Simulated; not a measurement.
ScF3:
```
CELL_PARAMETERS angstrom
      4.03031     0.00000     0.00000
      0.00000     4.03031     0.00000
      0.00000     0.00000     4.03031
ATOMIC_POSITIONS crystal
  Sc 0.00000 0.00000 0.00000
  F  0.50000 0.00000 0.00000
  F  0.00000 0.50000 0.00000
  F  0.00000 0.00000 0.50000
```

Relaxed with r²SCAN.

Question: Give charges and volumes of the independent atoms from Bader basins, r²SCAN in a plane-wave PAW code.

Answer: 

| atom | Bader charge (e) | Bader volume (Å³) |
|---|---|---|
| Sc1 | +2.29 | 8.1 |
| F2 | -0.76 | 16.8 |

The volumes of the four atoms add up to less than the volume of the cell.

Space group Pm-3m (ReO3 type). The workflow started from an entry of the Crystallography Open Database (COD, 300 K), which files this formula under 4 space groups. Whether it is the stable phase at ambient conditions was not checked. The r²SCAN relaxation kept the symmetry of its start; its stability against distortions is not shown here. The run is not spin-polarised.

Potentials: the later of the program's two PAW sets.
